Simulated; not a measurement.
The relaxed structure here is a generated cell of Al2Cu: the first start was made by placing the elements on the sites of a structure type, and the end was not matched to a known phase here, so it may be hypothetical. Known forms of Al2Cu include space group No. 140.

The end point of a relaxation of Al2Cu. Space group Pn-3m (No. 224), AFLOW prototype A2B_cP6_224_b_a (C3, as in Cu2O). These are r2SCAN (plane waves to 500 eV, PAW, scalar-relativistic) values and carry that method's errors.

Space group Pn-3m, origin choice 1 (No. 224); a = b = c = 5.2209 Å, α = β = γ = 90.00°

| atom | site | symmetry | x | y | z |
|---|---|---|---|---|---|
| Al | 4c | .-3m | 0.7500 | 0.7500 | 0.7500 |
| Cu | 2a | -43m | 0.0000 | 0.0000 | 0.0000 |

For Al2Cu, the volume per atom comes out as 23.72 Å³. The band gap comes out as zero (metallic). The density of states at the Fermi level comes out as about 0.84 states/eV/atom (0.05 eV Fermi–Dirac broadening, 9×9×9 k-mesh), the shortest distances is Al–Cu 2.26 Å and the k-mesh comes out as 9×9×9.

Band energies at high-symmetry points (eV from the Fermi level; labels of this space group; no spin-orbit coupling), from −5 eV up to 1.4 eV:

| point | energies |
|---|---|
| Γ | -4.55 -4.55 -4.55 -4.24 -4.24 -4.14 -4.04 -4.04 -4.04 -3.84 -3.84 -2.57 -2.57 -2.57 -0.43 -0.43 1.22 1.22 1.22 |
| X | -4.60 -4.60 -4.11 -4.11 -4.07 -4.07 -4.01 -4.01 -3.88 -3.88 -1.83 -1.83 -1.69 -1.69 -0.12 -0.12 0.61 0.61 |
| M | -4.04 -4.04 -4.02 -4.02 -3.91 -3.91 -3.89 -3.89 -3.84 -3.84 -0.48 -0.48 0.37 0.37 1.10 1.10 |
| R | -4.75 -4.12 -4.12 -4.12 -3.85 -3.85 -3.83 -3.83 -2.93 -2.93 -2.93 -2.61 -2.61 -2.61 |

No spin polarisation in the result. A magnetic state may lie lower.

The run could not lower the symmetry of its start; a shaken copy of this end point relaxes with r2SCAN to P1 (No. 1), 0.87 eV/atom lower.
